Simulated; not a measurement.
Here is the system:

YCo₂Si₂:
Space group I4/mmm (No. 139); a = b = 3.850 Å, c = 9.738 Å, α = β = γ = 90.00°

| atom | site | symmetry | x | y | z |
|---|---|---|---|---|---|
| Y | 2a | 4/mmm | 0.0000 | 0.0000 | 0.0000 |
| Co | 4d | -4m2 | 0.0000 | 0.5000 | 0.2500 |
| Si | 4e | 4mm | 0.0000 | 0.0000 | 0.3705 |
(The calculation used a cell of 5 atoms; values per cell refer to that cell.)

This is the r²SCAN-relaxed structure.

Task: All from r²SCAN (plane waves, PAW), unless another level is named. Estimate the electronic character.

Result: metallic (no gap).

Task: Give the density of states at the Fermi level.

Result: 0.42 states/eV per atom (mean over ±0.08 eV).

Task: And the formation energy from the elements (no fitted shifts)?

Result: -0.77 eV/atom.

The first step of the workflow began from a Materials Project structure, measured or hypothetical; the Crystallography Open Database copy checked does not list it. Its standing as an ambient phase is unchecked. Symmetry was held in the r²SCAN relaxation; whether a distortion lowers the energy is not shown. No spin polarisation was allowed. The references are the lowest solids computed at this level, not always the standard phases. Scalar-relativistic: spin–orbit coupling is off unless named, which matters more the heavier the elements.

Potentials: the later of the program's two PAW sets.
